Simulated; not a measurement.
A run. Input:

Input:
```yaml
crystal:
  lattice:
    - [8.6199788681, 0.0, 0.0]
    - [-4.309989434, 7.4651206798, 0.0]
    - [0.0, 0.0, 6.0579979472]
  atoms:
    - { symbol: Zr, position: [0.3333333333, 0.6666666667, 0.5] }
    - { symbol: Zr, position: [0.6666666667, 0.3333333333, 0.5] }
    - { symbol: Zr, position: [0.6666666667, 0.3333333333, 0.0] }
    - { symbol: Zr, position: [0.3333333333, 0.6666666667, 0.0] }
    - { symbol: Zr, position: [0.7375825724, 0.0, 0.25] }
    - { symbol: Zr, position: [0.2624174276, 0.0, 0.75] }
    - { symbol: Zr, position: [0.7375825724, 0.7375825724, 0.75] }
    - { symbol: Zr, position: [0.2624174276, 0.2624174276, 0.25] }
    - { symbol: Zr, position: [0.0, 0.7375825724, 0.25] }
    - { symbol: Zr, position: [0.0, 0.2624174276, 0.75] }
    - { symbol: Sn, position: [0.3963286403, 0.0, 0.25] }
    - { symbol: Sn, position: [0.6036713597, 0.0, 0.75] }
    - { symbol: Sn, position: [0.3963286403, 0.3963286403, 0.75] }
    - { symbol: Sn, position: [0.6036713597, 0.6036713597, 0.25] }
    - { symbol: Sn, position: [0.0, 0.3963286403, 0.25] }
    - { symbol: Sn, position: [0.0, 0.6036713597, 0.75] }
    - { symbol: Se, position: [0.0, 0.0, 0.5] }
    - { symbol: Se, position: [0.0, 0.0, 0.0] }
kpoints:
  mp_grid: { grid: [6, 6, 7] }
hamiltonian:
  xc: r2scan
  pseudopotentials: { paw: { folder: ./paw }, kind: paw }
scf:
  occupations: { method: gaussian, width: 0.05 }
relax:
  f_tol: 0.01
  max_steps: 60
  cell: { stress_tol: 0.008 }
output: { eigenvalues: true }
```

Output (shortened):

```
Pseudopotential: Zr, paw, valence charge 12
Pseudopotential: Sn, paw, valence charge 14
Pseudopotential: Se, paw, valence charge 16
Functional definition: r2SCAN
Crystal: 18 atoms, lattice volume = 389.827 Å³
Basis set: ecut = 500 eV, 9875 PW (Γ), exchange–correlation on 256×256×180 points (64 copies of the dense FFT grid, shifted against one another)
Bands: 142, of which v1, the nominal top of the filled ones, is band 118 counted from 1 (117 counted from 0)
Symmetry: 24 space group operations
Space group: P63/mcm (ITA 193), of the structure as read, at distance tolerance 7.3e-5 Å
k-points: 28 of 252
SCF 1 converged in 11 iterations: F = -89155.101687 eV  dr2 = 4.70e-8
relax step   1: F+E_penalty+E_count = -89155.10168685 eV  Δ(F+E_penalty+E_count) = +0.000e0 eV  max|allowed force component| = 1.984e-2 eV/Å  Δτ_max = 0.0000 Å  P = -0.013 GPa  Ω = 389.827 Å³  (11 SCF iters, dr2 threshold 1.00e-7 eV, accepted)
Crystal: 18 atoms, lattice volume = 389.386 Å³
SCF 2 converged in 8 iterations: F = -89155.101655 eV  dr2 = 1.39e-9
relax step   2: F+E_penalty+E_count = -89155.10165515 eV  Δ(F+E_penalty+E_count) = +3.170e-5 eV  max|allowed force component| = 2.103e-2 eV/Å  Δτ_max = 0.0049 Å  P = +0.082 GPa  Ω = 389.386 Å³  energy of the carried Pulay correction = +1.461e-4 eV  (8 SCF …
Crystal: 18 atoms, lattice volume = 389.737 Å³
SCF 3 converged in 11 iterations: F = -89155.101956 eV  dr2 = 2.08e-12
relax step   3: F+E_penalty+E_count = -89155.10195557 eV  Δ(F+E_penalty+E_count) = -2.687e-4 eV  max|allowed force component| = 3.397e-4 eV/Å  Δτ_max = 0.0023 Å  P = -0.003 GPa  Ω = 389.737 Å³  energy of the carried Pulay correction = +2.978e-5 eV  (11 SCF iters, accepted)
Crystal: 18 atoms, lattice volume = 389.737 Å³
SCF 4 converged in 5 iterations: F = -89155.101938 eV  dr2 = 2.77e-12
relax step   4: F+E_penalty+E_count = -89155.10193773 eV  Δ(F+E_penalty+E_count) = +1.783e-5 eV  max|allowed force component| = 3.391e-4 eV/Å  Δτ_max = 0.0000 Å  P = -0.003 GPa  Ω = 389.737 Å³  stress off target by 5.46e-3 GPa  SCF on the basis re-selected at …
SCF converged after 5 iterations
Stability not checked: this state was not tested for a lower state beside it, because too few of the mixer's solves of this state at the end of the SCF gave a …
Free energy (F): -89155.101938 eV
Harris-Foulkes:  -89155.101938 eV  (|F-HF|=1.46e-11)
Internal energy: -89155.095914 eV  (E = F + TS)
E sigma→0 (E₀):  -89155.098926 eV
Entropy (-TS):   -0.006024 eV (-0.335 meV/atom)
Fermi energy:    14.510005 eV
--- Per-component energies (eV) ---
  E_band       = -1912.412793
  E_kinetic    = 4400.942362
  E_local      = -16258.645644  (includes V_loc(G=0)·N_el)
  E_nonlocal   = 904.760066
  E_hartree    = 7493.815983
  E_xc         = -2349.519682
  E_vxc        = -2737.223034  (∫ρ·V_xc dr)
  E_paw        = -60471.233656  (= ΣΔE_a)
  E_vpaw       = -3372.069333  (= ΣTr[D̂ρ^β])
  E_aug_tail   = 0.000456  (compensation charges beyond the density's cutoff)
  E_vtau       = 162.190299  (kinetic-family band-sum trace: ∫τ·v_τ [+ j·A + Jᵃ·Aᵃ] dr)
  E_ewald      = -22874.450789
  E_core_change = -0.765011  (= ΣΔE_core)
  E_smearing   = -0.006024  (= −TS)
  E_closure    = 0.000000  (closes the sum)
  Σ components = -89155.101938   (vs F -89155.101938, Δ=0.00e0)
--- Forces (eV/Å), atoms counted from 1 ---
  atom   1  Zr     0.00000000     0.00000000     0.00000000
  atom   2  Zr     0.00000000     0.00000000     0.00000000
  atom   3  Zr     0.00000000     0.00000000     0.00000000
  atom   4  Zr     0.00000000     0.00000000     0.00000000
  atom   5  Zr     0.00033912     0.00000000     0.00000000
  atom   6  Zr    -0.00033912     0.00000000     0.00000000
  atom   7  Zr     0.00016956     0.00029369     0.00000000
  atom   8  Zr    -0.00016956    -0.00029369     0.00000000
  atom   9  Zr    -0.00016956     0.00029369     0.00000000
  atom  10  Zr     0.00016956    -0.00029369     0.00000000
  atom  11  Sn     0.00000392     0.00000000     0.00000000
  atom  12  Sn    -0.00000392     0.00000000     0.00000000
  atom  13  Sn     0.00000196     0.00000340     0.00000000
  atom  14  Sn    -0.00000196    -0.00000340     0.00000000
  atom  15  Sn    -0.00000196     0.00000340     0.00000000
  atom  16  Sn     0.00000196    -0.00000340     0.00000000
  atom  17  Se     0.00000000     0.00000000     0.00000000
  atom  18  Se     0.00000000     0.00000000     0.00000000
  max |Σ_I F_I| component: 3.48e-18 eV/Å
--- Stress (GPa, compression-positive) ---
       -0.001653       0.000000       0.000000
        0.000000      -0.001653       0.000000
        0.000000       0.000000      -0.005461
  P = ⅓ Tr σ = -0.0029 GPa (-0.029 kbar)
--- Band table (eV; the first three rows and the last of 28) ---
  k-point 0: bands = ["-36.7149", "-36.7074", "-36.7074", "-36.7038", "-36.7038", "-36.7011", "-36.0062", "-36.0061", "-35.9085", "-35.9084", "-35.3300", "-35.3300", "-35.3289", "-35.3289", "-35.3221", "-35.3173", "-35.3173", "-35.3154", "-35.3154", …
  k-point 1: bands = ["-36.7142", "-36.7072", "-36.7072", "-36.7040", "-36.7040", "-36.7018", "-36.0015", "-36.0014", "-35.9134", "-35.9133", "-35.3299", "-35.3299", "-35.3290", "-35.3290", "-35.3215", "-35.3172", "-35.3172", "-35.3155", "-35.3155", …
  k-point 2: bands = ["-36.7123", "-36.7067", "-36.7067", "-36.7045", "-36.7045", "-36.7037", "-35.9880", "-35.9880", "-35.9270", "-35.9270", "-35.3298", "-35.3298", "-35.3291", "-35.3291", "-35.3196", "-35.3170", "-35.3170", "-35.3158", "-35.3158", …
  k-point 27: bands = ["-36.7092", "-36.7062", "-36.7062", "-36.7062", "-36.7053", "-36.7053", "-35.9685", "-35.9685", "-35.9467", "-35.9467", "-35.3296", "-35.3296", "-35.3293", "-35.3293", "-35.3169", "-35.3166", "-35.3166", "-35.3162", "-35.3162", …
--- Relaxed structure (3 steps of the walk, 2 accepted, 1 SCFs on fresh bases) ---
  F+E_penalty+E_count = -89155.10193773 eV   max|allowed force component| = 3.391e-4 eV/Å   (the final SCF, on the basis selected at the relaxed cell)
  cell:  # Å, volume = 389.7372 Å³
    - [8.621174115265411, -2.8871654611383092e-11, 0.0]
    - [-4.310587057607702, 7.466155794283114, 0.0]
    - [0.0, 0.0, 6.054920457426859]
  atoms:
    - { symbol: Zr, position: [0.33333333333333337, 0.6666666666666667, 0.49999999999999994] }
    - { symbol: Zr, position: [0.6666666666666667, 0.33333333333333326, 0.49999999999999994] }
    - { symbol: Zr, position: [0.6666666666666667, 0.33333333333333326, 0.0] }
    - { symbol: Zr, position: [0.33333333333333337, 0.6666666666666667, 0.0] }
    - { symbol: Zr, position: [0.7373131034544363, 0.0, 0.24999999999999997] }
    - { symbol: Zr, position: [0.2626868965455636, 0.0, 0.7499999999999999] }
    - { symbol: Zr, position: [0.7373131034544365, 0.7373131034544365, 0.7499999999999999] }
    - { symbol: Zr, position: [0.26268689654556354, 0.2626868965455636, 0.24999999999999997] }
    - { symbol: Zr, position: [0.0, 0.7373131034544363, 0.24999999999999997] }
    - { symbol: Zr, position: [-2.775349614043527e-17, 0.26268689654556354, 0.7499999999999999] }
    - { symbol: Sn, position: [0.39611260630275585, 0.0, 0.24999999999999997] }
    - { symbol: Sn, position: [0.6038873936972442, 0.0, 0.7499999999999999] }
    - { symbol: Sn, position: [0.39611260630275585, 0.39611260630275585, 0.7499999999999999] }
    - { symbol: Sn, position: [0.6038873936972441, 0.6038873936972439, 0.24999999999999997] }
    - { symbol: Sn, position: [0.0, 0.39611260630275585, 0.24999999999999997] }
    - { symbol: Sn, position: [0.0, 0.603887393697244, 0.7499999999999999] }
    - { symbol: Se, position: [0.0, 0.0, 0.49999999999999994] }
    - { symbol: Se, position: [0.0, 0.0, 0.0] }
```

Cost: about 10 core-minutes (a rough figure) on shared cores.

Space group P6_3/mcm. The first step of the workflow began from a Materials Project structure, measured or hypothetical; the Crystallography Open Database copy checked does not list it. Its standing as an ambient phase is unchecked. Symmetry was held in the r²SCAN relaxation; its stability against distortions is not shown here. No spin polarisation was allowed. Spin–orbit coupling is left out wherever it is not named.

Potentials: the earlier of the program's two PAW sets. The files were generated under PBE; for other functionals the program regenerates the frozen cores, and for LDA and PBEsol the local potential too.

The program is a plane-wave DFT code.
